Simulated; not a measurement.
Bi2Te2S:
```yaml
crystal:
  lattice:
    - [9.20108, 2.16899, 0.00000]
    - [-9.20108, 2.16899, 0.00000]
    - [-1.01993, 0.00000, 4.21638]
  atoms:
    - { symbol: Bi, position: [0.86037, 0.13963, 0.86075] }
    - { symbol: Bi, position: [0.13963, 0.86037, 0.13925] }
    - { symbol: Te, position: [0.67427, 0.32573, 0.67417] }
    - { symbol: Te, position: [0.32573, 0.67427, 0.32583] }
    - { symbol: S, position: [0.00000, 0.00000, 0.00000] }
```

Relaxed with LDA. Special points in fractions of this cell's reciprocal vectors: Γ (0.000, 0.000, 0.000); C (0.265, 0.265, 0.000); C2 (-0.265, 0.735, 0.000); Y2 (-0.500, 0.500, 0.000); M2 (-0.500, 0.500, 0.500); D (-0.250, 0.750, 0.500); D2 (0.250, 0.250, 0.500); A (0.000, 0.000, 0.500); L2 (0.000, 0.500, 0.500); V2 (0.000, 0.500, 0.000).

Question: List the band energies nearest the valence-band maximum at these points for LDA (plane waves, PAW).

Answer: In eV from the valence-band maximum; about four levels below and three above (degenerate sets whole), none deeper than 8.9 eV; points with the same levels are listed once.

```
k                           below                above
--  -----------------------------  -------------------
Γ   -2.50 -2.50 -0.35 -0.35 -0.01       3.30 3.57 3.57
C         -0.89 -0.78 -0.53 -0.22       0.07 0.60 1.27
Y2        -1.27 -0.52 -0.52 -0.17  0.79 3.24 3.35 3.35
M2  -1.02 -1.02 -0.85 -0.52 -0.30       0.18 0.73 1.13
D         -1.49 -1.19 -1.19 -0.67       2.29 2.91 2.91
A   -1.02 -1.02 -0.85 -0.52 -0.31       0.18 0.73 1.13
L2        -1.54 -1.31 -1.08 -0.60       2.20 2.56 3.56
```

Space group I4/mmm. The first step of the workflow began from a Materials Project structure, measured or hypothetical; the Crystallography Open Database copy checked does not list it. COD files the formula under space group No. 166. Its standing as an ambient phase is unchecked. The cell was relaxed with LDA under the symmetry of its start. At this level the phase is dynamically unstable (imaginary phonons). Point labels and valley counts follow the cell and symmetry of the run, lower than the named group. Spin–orbit coupling is left out wherever it is not named.

Potentials: the later of the program's two PAW sets.
